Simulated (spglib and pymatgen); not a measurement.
A powder of SiTe2 is trigonal.

Simulated powder pattern, Cu Kα, λ = 1.54184 Å (kinematic, ideal powder, no thermal factors, no anomalous dispersion; the 18 strongest lines at most, above 1 %, up to 2θ = 90°):

| 2θ (°) | I/Imax (%) |
|---|---|
| 12.50 | 14 |
| 25.16 | 25 |
| 27.09 | 13 |
| 29.94 | 100 |
| 37.31 | 31 |
| 47.41 | 27 |
| 47.87 | 23 |
| 51.65 | 4.3 |
| 54.83 | 17 |
| 57.49 | 15 |
| 59.28 | 6.2 |
| 62.21 | 6.8 |
| 69.66 | 8.5 |
| 72.70 | 4.8 |
| 73.06 | 9.2 |
| 77.98 | 13 |
| 82.12 | 6.3 |
| 88.94 | 9.2 |

Problem. Index the lines and give the lattice centring and cell parameters.

Solution. Centring P, a = 3.800 Å, b = 3.800 Å, c = 7.079 Å, α = 90.00°, β = 90.00°, γ = 120.00°. Lines: 12.50° (0001), 25.16° (0002), 27.09° (1 0 -1 0), 29.94° (1 0 -1 1)+(0 1 -1 1), 37.31° (1 0 -1 2)+(0 1 -1 2), 47.41° (0 1 -1 3)+(1 0 -1 3), 47.87° (1 1 -2 0), 51.65° (0004), 54.83° (1 1 -2 2), 57.49° (0 2 -2 1)+(2 0 -2 1), 59.28° (1 0 -1 4)+(0 1 -1 4), 62.21° (0 2 -2 2)+(2 0 -2 2), 69.66° (2 0 -2 3)+(0 2 -2 3), 72.70° (0 1 -1 5)+(1 0 -1 5), 73.06° (1 1 -2 4), 77.98° (2 1 -3 1)+(1 2 -3 1), 82.12° (2 1 -3 2)+(1 2 -3 2), 88.94° (1 2 -3 3)+(2 1 -3 3). The structure behind the pattern has space group P-3m1 (No. 164); the lines alone need not fix it.

The structure is the DFT-relaxed one (GGA, GGA+U or r2SCAN) of Materials Project entry mp-2755. (spglib and pymatgen; tolerance 0.01 Å.)
